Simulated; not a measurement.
The relaxed structure here is a generated cell of NbSi2: the first start was made by placing the elements on the sites of a structure type, and the end was not matched to a known phase here, so it may be hypothetical. Known forms of NbSi2 include space group No. 180.

One stationary structure of NbSi₂. Space group Fd-3m (No. 227), cubic Laves (MgCu2 type). All values below come from r2SCAN (plane waves to 500 eV, PAW, scalar-relativistic).

Space group Fd-3m, origin choice 1 (No. 227); a = 6.901 Å, b = 6.901 Å, c = 6.901 Å, α = 90.00°, β = 90.00°, γ = 90.00°

```
atom  site  symmetry       x       y       z
----  ----  --------  ------  ------  ------
Si     16d      .-3m  0.6250  0.6250  0.6250
Nb      8a      -43m  0.0000  0.0000  0.0000
```
(The calculation used a cell of 6 atoms; values per cell refer to that cell.)

```yaml
volume_per_atom: 13.69 Å³
band_gap: no gap (metallic)
Density of states at the Fermi level: about 0.47 states/eV/atom (0.05 eV Fermi–Dirac broadening, 12×12×12 k-mesh)
shortest_distances: Si–Si 2.44 Å; Nb–Si 2.86 Å; Nb–Nb 2.99 Å
k-mesh: 12×12×12
```

Band energies at high-symmetry points (eV from the Fermi level; labels of this space group; no spin-orbit coupling), from −5 eV up to 1.6 eV:

```csv
point,energies
Γ,-1.40 0.46 0.46 0.46
X,-3.06 -3.06 -2.23 -2.23 -2.05 -2.05 -1.95 -1.95
U,-4.35 -4.21 -3.04 -2.08 -1.85 -1.50 -0.98 -0.17 1.38 1.39
K,-4.35 -4.21 -3.04 -2.08 -1.85 -1.50 -0.98 -0.17 1.38 1.39
L,-3.14 -3.14 -2.92 -0.64 -0.57 -0.57 0.92 0.92 0.99
W,-4.97 -4.97 -2.64 -2.64 -1.51 -1.51 -0.20 -0.20 1.37 1.37
```

The calculation was not spin-polarised, so it does not test for magnetism.

The run could not lose the symmetry of its start: the end is stationary, and may be a saddle point rather than a minimum.

All atoms sit on sites fixed by symmetry, so only the cell could relax.
